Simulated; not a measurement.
PbI2:
```cif
data_I12Pb6
_chemical_formula_sum 'Pb6 I12'
_space_group_name_H-M_alt 'R-3m :H'
_space_group_IT_number 166
_space_group_name_Hall '-R 3 2"'
_cell_length_a 4.67451
_cell_length_b 4.67451
_cell_length_c 47.08526
_cell_angle_alpha 90.000
_cell_angle_beta 90.000
_cell_angle_gamma 120.000
loop_
_atom_site_label
_atom_site_type_symbol
_atom_site_symmetry_multiplicity
_atom_site_Wyckoff_symbol
_atom_site_fract_x
_atom_site_fract_y
_atom_site_fract_z
_atom_site_occupancy
Pb1 Pb 3 a 0.00000 0.00000 0.00000 1
Pb2 Pb 3 b 0.00000 0.00000 0.50000 1
I1 I 6 c 0.00000 0.00000 0.12719 1
I2 I 6 c 0.00000 0.00000 0.29385 1
```
(The calculation used a cell of 6 atoms; values per cell refer to that cell.)

Relaxed at zero pressure with PBE in a plane-wave PAW code.

Problem. The volume is raised by 6 % and shape and atoms relax at that volume. What pressure results, and how do the axes share the change?

Solution. 0.0 GPa; a 0.2 %, b 0.2 %, c 5.6 %; the energy rises by 1 meV/atom.

Problem. The gap sampled on the k-mesh is 2.45 eV before. And after?

Solution. 2.47 eV.

Problem. Give the new structure.

Solution. 
Space group R-3m, hexagonal axes (No. 166); a = b = 4.684 Å, c = 49.717 Å, α = β = 90.00°, γ = 120.00°

```
atom  site  symmetry       x       y       z
----  ----  --------  ------  ------  ------
Pb      3a       -3m  0.0000  0.0000  0.0000
Pb      3b       -3m  0.0000  0.0000  0.5000
I       6c        3m  0.0000  0.0000  0.1294
I       6c        3m  0.0000  0.0000  0.2961
```

The phase is kept; no other phase was compared at this pressure.

The workflow started from a Materials Project entry (that database holds measured and hypothetical structures alike); the Crystallography Open Database files this formula in space group No. 166, but the cells were not matched. It is not the phase usual at ambient conditions (space group No. 164). The PBE relaxation kept the symmetry of its start; its stability against distortions is not shown here. A crystal of weakly bound layers computed without a dispersion correction: the cell and the soft elastic constants depend strongly on that. Scalar-relativistic: spin–orbit coupling is off unless named, which matters more the heavier the elements.

Potentials: the later of the program's two PAW sets.
